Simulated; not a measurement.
Ti2CClF:
```
CELL_PARAMETERS angstrom
      3.14729     0.00000     0.00000
     -1.57365     2.72564     0.00000
      0.00000     0.00000    37.00000
ATOMIC_POSITIONS crystal
  F  0.00000 0.00000 0.43034
  Ti 0.33333 0.66667 0.46353
  C  0.66667 0.33333 0.49331
  Ti 0.00000 0.00000 0.52365
  Cl 0.33333 0.66667 0.56966
```
The layer is periodic in x and y and isolated along z.

Relaxed with PBE.

All from PBE in a plane-wave PAW code, unless another level is named. Give the electronic character.

metallic.

Next, the work function?

4.48 from the upper, 4.82 eV from the lower vacuum level.

Space group P3m1 (Janus MXene-type). The layer was typed in or built on a layer type; whether it exists free-standing was not checked. Symmetry was held in the PBE relaxation; its stability against distortions is not shown here. No spin polarisation was allowed. Without spin polarisation and U, an open-shell compound can come out a false metal.

Potentials: the later of the program's two PAW sets.
